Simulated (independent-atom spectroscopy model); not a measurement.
X-ray reflectivity of BaTiO₃ / MgO

Model calculation of the specular X-ray reflectivity by Parratt recursion with Névot-Croce roughness and Henke factors; no beam divergence or background; θ is the grazing angle of incidence, not 2θ. Photon energy 10000 eV; layers from the top.

```
 layer  density (g/cm³)  thickness (nm)  roughness of its top (nm)
BaTiO₃             5.15            8.87                       0.19
   MgO             3.58       substrate                       0.22
```

| θ (°) | log₁₀ R |
| --- | --- |
| 0.1 | -0.03 |
| 0.15 | -0.05 |
| 0.2 | -0.09 |
| 0.25 | -0.55 |
| 0.3 | -0.94 |
| 0.35 | -1.35 |
| 0.4 | -1.81 |
| 0.45 | -2.26 |
| 0.5 | -2.52 |
| 0.55 | -2.56 |
| 0.6 | -2.57 |
| 0.65 | -2.66 |
| 0.7 | -2.82 |
| 0.75 | -3.05 |
| 0.8 | -3.33 |
| 0.85 | -3.54 |
| 0.9 | -3.58 |
| 0.95 | -3.52 |
| 1 | -3.51 |
| 1.05 | -3.57 |
| 1.1 | -3.70 |
| 1.15 | -3.90 |
| 1.2 | -4.13 |
| 1.25 | -4.27 |
| 1.3 | -4.24 |
| 1.35 | -4.17 |
| 1.4 | -4.14 |
| 1.45 | -4.19 |
| 1.5 | -4.32 |
| 1.55 | -4.50 |
| 1.6 | -4.71 |
| 1.65 | -4.81 |
| 1.7 | -4.76 |
| 1.75 | -4.68 |
| 1.8 | -4.65 |
| 1.85 | -4.69 |
| 1.9 | -4.81 |
| 1.95 | -4.99 |
| 2 | -5.17 |
| 2.05 | -5.25 |

The reflectivity stays below one half from 0.25° on. Away from its ends the grid shows 3 minima deeper than 0.02 in log₁₀ R, and log₁₀ R is -5.3 at 2.05°.
